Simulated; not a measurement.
**NaPrSe₂: computed property card**

NaPrSe2:
```
CELL_PARAMETERS angstrom
      2.14055     1.23585     6.94208
     -2.14055     1.23585     6.94208
      0.00000    -2.47170     6.94208
ATOMIC_POSITIONS crystal
  Na 0.50000 0.50000 0.50000
  Pr 0.00000 0.00000 0.00000
  Se 0.74574 0.74574 0.74574
  Se 0.25426 0.25426 0.25426
```
The run started spin-polarised and ended ferromagnetic.

Space group R-3m (No. 166); conventional cell a = b = 4.281 Å, c = 20.826 Å, α = β = 90.00°, γ = 120.00°.

Method: the unnamed program at the r²SCAN level (PAW). The cell and atoms are relaxed at this level. Other levels are named where they apply.

**Cell and energy**

- Volume per atom = 27.55 Å³
- Density = 4.85 g/cm³

**Electronic structure**

* **Band gap**: 0.83 eV (indirect)
* **Valence-band maximum**: on the Γ–S0 line, 12 % of the way from Γ (k = -0.042, 0.000, 0.042)
* **Conduction-band minimum**: off the standard path, at k = (-0.083, 0.271, -0.417)
* **Smallest direct gap on the standard path**: 1.07 eV
* **Weight of the conduction-edge state by species (Voronoi cells)**: Pr 97 %, Se 2 %
* **Weight of the valence-edge state by species (Voronoi cells)**: Pr 65 %, Se 34 %

**Magnetism**

- Magnetic order = ferromagnetic
- Net moment = 0.50 μB per atom

**Charges**

- Bader charges: Na +0.87, Pr +1.80, Se -1.33 e

The workflow started from a Materials Project entry (that database holds measured and hypothetical structures alike); the Crystallography Open Database copy checked does not list it. With Na and Pr taken as one species the cell has the higher symmetry Fm-3m, so it may be an ordered model of a mixed-site phase. Whether it is the stable phase at ambient conditions was not checked. The cell was relaxed with r²SCAN under the symmetry of its start; its stability against distortions is not shown here. Magnetic state: ferromagnetic, the only order run, not a proven ground state. The cell computed holds one magnetic atom, so no antiferromagnetic order was within reach. Caveat: open 4f shells can settle in a state that is not the lowest. Other orbital occupations within this spin state were not tried. No Hubbard U is applied. Point labels and valley counts follow the cell and symmetry of the run, lower than the named group. Scalar-relativistic: spin–orbit coupling is off unless named, which matters more the heavier the elements.

Potentials: the later of the program's two PAW sets.
